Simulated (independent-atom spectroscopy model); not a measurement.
X-ray reflectivity of Al₂O₃ / InP

Calculated: specular X-ray reflectivity by Parratt recursion with Névot-Croce roughness and Henke factors; no beam divergence or background; θ is the grazing angle of incidence, not 2θ. Photon energy 10000 eV; layers from the top.

```tsv
layer	density (g/cm³)	thickness (nm)	roughness of its top (nm)
Al₂O₃	3.88	2.03	0.68
InP	4.81	substrate	0.23
```

```csv
θ (°),log₁₀ R
0.1,-0.01
0.15,-0.02
0.2,-0.05
0.25,-0.49
0.3,-1.21
0.35,-1.65
0.4,-1.99
0.45,-2.28
0.5,-2.54
0.55,-2.78
0.6,-3.00
0.65,-3.22
0.7,-3.43
0.75,-3.63
0.8,-3.83
0.85,-4.02
0.9,-4.21
0.95,-4.40
1,-4.58
1.05,-4.75
1.1,-4.91
1.15,-5.05
1.2,-5.18
1.25,-5.29
1.3,-5.39
1.35,-5.48
1.4,-5.56
1.45,-5.64
1.5,-5.72
1.55,-5.79
1.6,-5.87
1.65,-5.96
1.7,-6.05
1.75,-6.14
1.8,-6.23
1.85,-6.34
1.9,-6.44
1.95,-6.55
2,-6.67
2.05,-6.78
```

The reflectivity stays below one half from 0.25° on. Away from its ends the grid shows no minima deeper than 0.02 in log₁₀ R, and log₁₀ R is -6.8 at 2.05°.
